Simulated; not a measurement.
Input file for the unnamed code:

Unnamed-code input:
```yaml
crystal:
  lattice:
    - [-1.531242373, 1.5323219944, 2.1603074316]
    - [1.531242373, -1.5323219944, 2.1603074316]
    - [1.531242373, 1.5323219944, -2.1603074316]
  atoms:
    - { symbol: Ti, position: [0.5, 0.0, 0.5] }
    - { symbol: C, position: [0.0, 0.5, 0.5] }
kpoints:
  mp_grid: { grid: [19, 19, 19] }
hamiltonian:
  xc: r2scan
  pseudopotentials: { paw: { folder: ./paw }, kind: paw }
scf:
  occupations: { method: gaussian, width: 0.05 }
relax:
  f_tol: 0.002
  max_steps: 60
  cell: { stress_tol: 0.03 }
output: { eigenvalues: true }
```

Output (shortened):

```
Relaxation: its limit of steps is 60 (relax.max_steps)
Pseudopotentials: kind: paw
Pseudopotential: Ti, paw, valence charge 12
Pseudopotential: C, paw, valence charge 4
Functional definition: r2SCAN
Crystal: 2 atoms, lattice volume = 20.275 Å³
Basis set: ecut = 500 eV, 531 PW (Γ), exchange–correlation on 96×96×96 points (64 copies of the dense FFT grid, shifted against one another)
Bands: 12, of which v1, the nominal top of the filled ones, is band 8 counted from 1 (7 counted from 0)
Symmetry: 8 space group operations
Space group: Immm (ITA 71), of the structure as read, at distance tolerance 2.7e-5 Å
k-points: 1000 of 6859
PAW frozen core: Ti, regenerated for the run's functional
PAW frozen core: C, regenerated for the run's functional
Initial density: superposition of atomic densities (chi_scale 0.1, normalization cell, long waves kept (reshape's long-wave potential 0.00 eV rms))
Initial wavefunctions: pseudopotential atomic-orbital guess
Eigensolver: davidson
Functional: x = r2scan, c = r2scan; τ floored in thin density (d = 2e-4 eV/Å³)
SCF iter   1: F=—  HF=-2758.963715 eV  |F-HF|=—  |Δ(HF+E_count)|=         —  Δρ=1.47e-1  dr2=5.71e0  dr2_τ=5.49e-1  ethr=3.10e-3  ⟨swp⟩=4.5  Hψ=58307  notcnv=0
all-band conjugate gradients solve this SCF's bands
preconditioner: auto → none
SCF iter   2: F=—  HF=-2757.938302 eV  |F-HF|=—  |Δ(HF+E_count)|=    1.03e0  Δρ=3.20e-2  dr2=1.01e-1  dr2_τ=1.34e-1  ethr=3.10e-3  ⟨swp⟩=2.9  Hψ=32391  notcnv=0  defer=7
SCF iter   3: F=—  HF=-2757.994320 eV  |F-HF|=—  |Δ(HF+E_count)|=   5.60e-2  Δρ=1.68e-2  dr2=2.21e-2  dr2_τ=2.26e-3  ethr=6.28e-4  ⟨swp⟩=2.3  Hψ=18534  notcnv=0  defer=7
SCF iter   4: F=—  HF=-2758.013329 eV  |F-HF|=—  |Δ(HF+E_count)|=   1.90e-2  Δρ=3.63e-3  dr2=1.13e-3  dr2_τ=5.29e-5  ethr=1.38e-4  ⟨swp⟩=2.2  Hψ=20172  notcnv=0  defer=7
SCF iter   5: F=—  HF=-2758.014189 eV  |F-HF|=—  |Δ(HF+E_count)|=   8.60e-4  Δρ=5.36e-4  dr2=3.42e-5  dr2_τ=3.42e-6  ethr=7.06e-6  ⟨swp⟩=2.1  Hψ=20430  notcnv=0  defer=7
SCF iter   6: F=—  HF=-2758.014193 eV  |F-HF|=—  |Δ(HF+E_count)|=   4.62e-6  Δρ=4.84e-5  dr2=2.16e-7  dr2_τ=4.61e-8  ethr=2.14e-7  ⟨swp⟩=2.2  Hψ=19998  notcnv=0  defer=7
SCF iter   7: F=-2758.014194 eV  HF=-2758.014194 eV  |F-HF|=5.43e-8  |Δ(HF+E_count)|=   7.67e-7  Δρ=1.92e-5  dr2=9.35e-8  dr2_τ=5.65e-9  ethr=6.25e-10  ⟨swp⟩=5.7  Hψ=55513  notcnv=0
SCF 1 converged in 7 iterations: F = -2758.014194 eV  dr2 = 9.35e-8
relax step   1: F+E_penalty+E_count = -2758.01419415 eV  Δ(F+E_penalty+E_count) = +0.000e0 eV  max|allowed force component| = 0.0 eV/Å  Δτ_max = 0.0000 Å  P = +0.000 GPa  Ω = 20.275 Å³  (7 SCF iters, dr2 threshold 1.00e-7 eV, accepted)
density extrapolation: transplant  |δρ|_rms = 5.344e-2 e/Å³  SAD shift = 1.767e-3 e/Å³
Crystal: 2 atoms, lattice volume = 20.275 Å³
Initial density: handed on by an earlier stage of this run
Initial wavefunctions: those handed on with the density
iter 1 solved again at ethr=1.03e-7 eV; its pass at ethr=3.10e-3 eV (dr2=1.65e-5 eV) is discarded
SCF iter   1: F=—  HF=-2758.014272 eV  |F-HF|=—  |Δ(HF+E_count)|=         —  Δρ=3.23e-4  dr2=1.76e-5  dr2_τ=2.72e-5  ethr=1.03e-7  ⟨swp⟩=2.0  Hψ=80103  notcnv=0
preconditioner: auto → none
SCF iter   2: F=—  HF=-2758.014289 eV  |F-HF|=—  |Δ(HF+E_count)|=   1.68e-5  Δρ=1.17e-4  dr2=1.98e-6  dr2_τ=9.04e-8  ethr=1.03e-7  ⟨swp⟩=2.6  Hψ=20104  notcnv=0
SCF iter   3: F=—  HF=-2758.014289 eV  |F-HF|=—  |Δ(HF+E_count)|=   5.51e-8  Δρ=7.20e-5  dr2=1.26e-6  dr2_τ=9.79e-8  ethr=1.23e-8  ⟨swp⟩=2.1  Hψ=16484  notcnv=0
SCF iter   4: F=-2758.014289 eV  HF=-2758.014289 eV  |F-HF|=4.07e-9  |Δ(HF+E_count)|=   2.26e-7  Δρ=1.75e-5  dr2=3.77e-8  dr2_τ=4.22e-9  ethr=1.25e-9  ⟨swp⟩=3.0  Hψ=43546  notcnv=0
SCF 2 converged in 4 iterations: F = -2758.014289 eV  dr2 = 3.77e-8
relax step   2: F+E_penalty+E_count = -2758.01428857 eV  Δ(F+E_penalty+E_count) = -9.442e-5 eV  max|allowed force component| = 0.0 eV/Å  Δτ_max = 0.0000 Å  P = +0.003 GPa  Ω = 20.275 Å³  energy of the carried Pulay correction = +2.194e-7 eV  (4 SCF iters, dr2 threshold 2.00e-7 eV, accepted)
density extrapolation: transplant  |δρ|_rms = 5.344e-2 e/Å³  SAD shift = 1.478e-3 e/Å³
Crystal: 2 atoms, lattice volume = 20.275 Å³
iter 1 solved again at ethr=1.05e-7 eV; its pass at ethr=3.10e-3 eV (dr2=1.68e-5 eV) is discarded
SCF iter   1: F=—  HF=-2758.014322 eV  |F-HF|=—  |Δ(HF+E_count)|=         —  Δρ=3.20e-4  dr2=1.81e-5  dr2_τ=2.14e-5  ethr=1.05e-7  ⟨swp⟩=2.1  Hψ=79922  notcnv=0
preconditioner: auto → none
SCF iter   2: F=—  HF=-2758.014332 eV  |F-HF|=—  |Δ(HF+E_count)|=   1.08e-5  Δρ=1.12e-4  dr2=1.91e-6  dr2_τ=7.16e-8  ethr=1.05e-7  ⟨swp⟩=2.8  Hψ=20366  notcnv=0
SCF iter   3: F=—  HF=-2758.014332 eV  |F-HF|=—  |Δ(HF+E_count)|=   1.68e-7  Δρ=3.52e-5  dr2=2.87e-7  dr2_τ=2.31e-8  ethr=1.19e-8  ⟨swp⟩=2.4  Hψ=16464  notcnv=0
SCF iter   4: F=-2758.014332 eV  HF=-2758.014332 eV  |F-HF|=2.94e-8  |Δ(HF+E_count)|=   2.90e-8  Δρ=1.65e-5  dr2=5.40e-8  dr2_τ=5.21e-9  ethr=1.25e-9  ⟨swp⟩=5.0  Hψ=51647  notcnv=0
SCF 3 converged in 4 iterations: F = -2758.014332 eV  dr2 = 5.40e-8
relax step   3: F+E_penalty+E_count = -2758.01433227 eV  Δ(F+E_penalty+E_count) = -4.370e-5 eV  max|allowed force component| = 0.000e0 eV/Å  Δτ_max = 0.0000 Å  P =  0.000 GPa  Ω = 20.275 Å³  energy of the carried Pulay correction = +1.714e-7 eV  (4 SCF iters, dr2 threshold 2.00e-7 eV, accepted)
Crystal: 2 atoms, lattice volume = 20.275 Å³
Initial wavefunctions: pseudopotential atomic-orbital guess (no wavefunctions were taken with the density)
iter 1 solved again at ethr=3.10e-9 eV; its pass at ethr=3.10e-3 eV (dr2=4.95e-7 eV) is discarded
SCF iter   1: F=—  HF=-2758.014331 eV  |F-HF|=—  |Δ(HF+E_count)|=         —  Δρ=1.73e-5  dr2=5.44e-8  dr2_τ=6.60e-9  ethr=3.10e-9  ⟨swp⟩=3.1  Hψ=93453  notcnv=0
preconditioner: auto → none
SCF iter   2: F=—  HF=-2758.014332 eV  |F-HF|=—  |Δ(HF+E_count)|=   1.47e-8  Δρ=1.70e-5  dr2=6.71e-8  dr2_τ=6.61e-9  ethr=3.40e-10  ⟨swp⟩=2.9  Hψ=19654  notcnv=0
SCF iter   3: F=—  HF=-2758.014332 eV  |F-HF|=—  |Δ(HF+E_count)|=   1.23e-8  Δρ=5.14e-6  dr2=2.13e-9  dr2_τ=2.64e-10  ethr=3.40e-10  ⟨swp⟩=2.4  Hψ=15632  notcnv=0
SCF iter   4: F=—  HF=-2758.014332 eV  |F-HF|=—  |Δ(HF+E_count)|=   3.21e-9  Δρ=6.42e-7  dr2=3.67e-11  dr2_τ=5.41e-12  ethr=1.33e-11  ⟨swp⟩=2.3  Hψ=17222  notcnv=0
SCF iter   5: F=-2758.014332 eV  HF=-2758.014332 eV  |F-HF|=4.55e-12  |Δ(HF+E_count)|=  1.82e-11  Δρ=2.21e-7  dr2=3.38e-12  dr2_τ=3.14e-13  ethr=1.00e-12  ⟨swp⟩=5.3  Hψ=43994  notcnv=0
SCF 4 converged in 5 iterations: F = -2758.014332 eV  dr2 = 3.38e-12
relax step   4: F+E_penalty+E_count = -2758.01433150 eV  Δ(F+E_penalty+E_count) = +7.682e-7 eV  max|allowed force component| = 0.0 eV/Å  Δτ_max = 0.0000 Å  P = +0.000 GPa  Ω = 20.275 Å³  stress off target by 1.86e-3 GPa  SCF on the basis re-selected at this cell (its energy is not comparable with the rows above)  (5 SCF iters)
basis re-selected at this cell: Δ(F+E_penalty+E_count) = +7.682e-7 eV, ΔP = +0.001 GPa vs the last step
the relaxation is at rest under the 8 symmetry operations that the run kept from its start: a minimum is not shown …
SCF converged after 5 iterations
Stability not checked (too_few_readings)
Free energy (F): -2758.014332 eV
Harris-Foulkes:  -2758.014332 eV  (|F-HF|=4.55e-12)
Internal energy: -2758.014128 eV  (E = F + TS)
E sigma→0 (E₀):  -2758.014230 eV
Entropy (-TS):   -0.000203 eV (-0.102 meV/atom)
Fermi energy:    14.731743 eV
--- Per-component energies (eV) ---
  E_band       = -126.391419
  E_kinetic    = 366.964034
  E_local      = -825.161291  (includes V_loc(G=0)·N_el)
  E_nonlocal   = 81.614306
  E_hartree    = 324.050562
  E_xc         = -160.094582
  E_vxc        = -226.400301  (∫ρ·V_xc dr)
  E_paw        = -1150.912745  (= ΣΔE_a)
  E_vpaw       = -185.060765  (= ΣTr[D̂ρ^β])
  E_aug_tail   = -0.000019  (compensation charges beyond the density's cutoff)
  E_vtau       = 13.551498  (kinetic-family band-sum trace: ∫τ·v_τ [+ j·A + Jᵃ·Aᵃ] dr)
  E_ewald      = -1394.196163
  E_core_change = -0.278230  (= ΣΔE_core)
  E_smearing   = -0.000203  (= −TS)
  E_closure    =  0.000000  (closes the sum)
  Σ components = -2758.014332   (vs F -2758.014332, Δ=0.00e0)
  [band-id]    e_kinetic+e_local+e_nonlocal+2·e_hartree+e_vxc+e_vpaw+e_augmentation_tail+e_vtau = -126.391415   (vs E_band -126.391419, Δ=4.12e-6)
--- Forces (eV/Å), atoms counted from 1 ---
  atom   1  Ti     0.00000000     0.00000000     0.00000000
  atom   2  C      0.00000000     0.00000000     0.00000000
  max |Σ_I F_I| component: 0.0 eV/Å
--- Stress (GPa, compression-positive) ---
        0.001667       0.000000       0.000000
        0.000000      -0.001865       0.000000
        0.000000       0.000000       0.001606
  P = ⅓ Tr σ = 0.0005 GPa (0.005 kbar)
  The stress holds the Pulay correction. Without it, at fixed plane waves, as pw.x and ABINIT print it: P = -0.1005 GPa
  The stress includes an estimate of the error left by incomplete SCF convergence (largest component  0.0000 GPa …
--- Band table (eV; the first three rows and the last of 1000) ---
  k-point 0: bands = ["-44.2752", "-19.2406", "-19.2406", "-19.2406", "1.4713", "15.5650", "15.5651", "15.5651", "16.4027", "16.4027", "16.4027", "16.4540"]
  k-point 1: bands = ["-44.2725", "-19.2541", "-19.2453", "-19.2453", "1.5577", "15.0496", "15.2811", "15.2811", "15.4835", "16.4796", "16.7595", "16.7595"]
  k-point 2: bands = ["-44.2648", "-19.2924", "-19.2588", "-19.2588", "1.8066", "13.7239", "14.8716", "14.8716", "15.2553", "16.5540", "17.3702", "17.3702"]
  k-point 999: bands = ["-44.1754", "-19.6827", "-19.4198", "-19.4112", "3.8063", "11.0395", "13.0139", "14.4188", "14.7289", "17.6912", "18.4539", "18.4881"]
  band table: 12 of 12 bands, residual norms ≤ 1.0e-3 eV
--- Relaxed structure (3 steps of the walk, 3 accepted, 1 SCFs on fresh bases) ---
  F+E_penalty+E_count = -2758.01433150 eV   max|allowed force component| = 0.0 eV/Å   (the final SCF, on the basis selected at the relaxed cell)
to start a new deck from the relaxed geometry:
  cell:  # Å, volume = 20.2752 Å³
    - [-1.530365413096931, 1.5303795819408261, 2.1642651154200063]
    - [1.530365413096931, -1.5303795819408261, 2.1642651154200063]
    - [1.530365413096931, 1.5303795819408261, -2.1642651154200063]
  atoms:
    - { symbol: Ti, position: [0.5, 0.0, 0.5] }
    - { symbol: C, position: [0.0, 0.5, 0.5] }
```

Cost: about 3 core-minutes (a rough figure) on shared cores.

Space group Fm-3m (rock salt). Symmetry was held in the r²SCAN relaxation. The run is not spin-polarised.

Potentials: the earlier of the program's two PAW sets. The files were generated under PBE; for other functionals the program regenerates the frozen cores, and for LDA and PBEsol the local potential too.

The unnamed code is a plane-wave DFT program.
